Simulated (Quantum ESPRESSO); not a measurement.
Field gradients of Li2AlBH8 from PBE PAW (JTH datasets; density from pw.x of a modified build of Quantum ESPRESSO, gradients reconstructed from it by a script). The input of pw.x:

```
&CONTROL
  calculation = 'scf'
  prefix = 'x'
  pseudo_dir = './pseudo'
  outdir = './out'
  tprnfor = .true.
/
&SYSTEM
  ibrav = 0
  nat = 12
  ntyp = 4
  ecutwfc = 60
  ecutrho = 240
  occupations = 'fixed'
  nbnd = 14
/
&ELECTRONS
  conv_thr = 1e-11
/
ATOMIC_SPECIES
Li 6.940 Li.GGA_PBE-JTH.UPF
Al 26.982 Al.GGA_PBE-JTH.UPF
B 10.810 B.GGA_PBE-JTH.UPF
H 1.008 H.GGA_PBE-JTH.UPF
CELL_PARAMETERS angstrom
    4.570214037223     0.000000000000     0.000000000000
   -2.285107018611     3.957921456967     0.000000000000
    0.000000000000     0.000000000000     8.283463881000
ATOMIC_POSITIONS crystal
Li     0.333333333300     0.666666666700     0.107632531100
Li     0.666666666633     0.333333333367     0.667642403700
Al     0.333333333300     0.666666666700     0.522166570000
B      0.666666666633     0.333333333367     0.032405024400
H      0.333333333300     0.666666666700     0.327442868100
H      0.666666666633     0.333333333367     0.884604428100
H      0.147403848000     0.294807696100     0.601801459500
H      0.813517661000     0.186482339000     0.080880598800
H      0.705192303900     0.852596152000     0.601801459500
H      0.813517661000     0.627035322100     0.080880598800
H      0.147403848000     0.852596152000     0.601801459500
H      0.372964677900     0.186482339000     0.080880598800
K_POINTS automatic
6 6 3 0 0 0
```
The cell was made here from a computed Materials Project entry: one of 2 B replaced by Al, cell and atoms relaxed (PBE without dispersion, pw.x of Quantum ESPRESSO, symmetry kept). The parent is LiBH4 in P6₃mc; whether this form has been observed was not checked. The swapped cell is a model, not a known phase. Stability against distortions was not tested.

Vzz is the sum of three terms, each taken along its main axis: the smooth valence density, the ions (nucleus and frozen core) with the augmentation charges of all other spheres, and the all-electron minus smooth density in the atom's own sphere. The split hangs on the datasets.  Cores are frozen. Against all-electron runs on small test molecules, this scheme's |Vzz| missed by −7 % on Al, +19 % on B, −3 to +1 % on H.

```tsv
site	smooth valence density	ions and other spheres	own sphere	Vzz (a.u.)
Al (atom 3)	-0.014	0.008	(withheld)	(withheld)
B (atom 4)	0.049	-0.031	(withheld)	(withheld)
H1 (atom 5)	-0.209	0.341	(withheld)	(withheld)
H2 (atom 6)	-0.396	0.624	(withheld)	(withheld)
H3 (atoms 7, 9, 11)	-0.122	0.213	(withheld)	(withheld)
H4 (atoms 8, 10, 12)	-0.322	0.497	(withheld)	(withheld)
```

Complete the blanks.


- Al (atom 3), own sphere: 0.070
- Al (atom 3), Vzz (a.u.): 0.063
- B (atom 4), own sphere: 0.016
- B (atom 4), Vzz (a.u.): 0.034
- H1 (atom 5), own sphere: 0.000
- H1 (atom 5), Vzz (a.u.): 0.132
- H2 (atom 6), own sphere: 0.000
- H2 (atom 6), Vzz (a.u.): 0.227
- H3 (atoms 7, 9, 11), own sphere: 0.000
- H3 (atoms 7, 9, 11), Vzz (a.u.): 0.090
- H4 (atoms 8, 10, 12), own sphere: -0.001
- H4 (atoms 8, 10, 12), Vzz (a.u.): 0.174
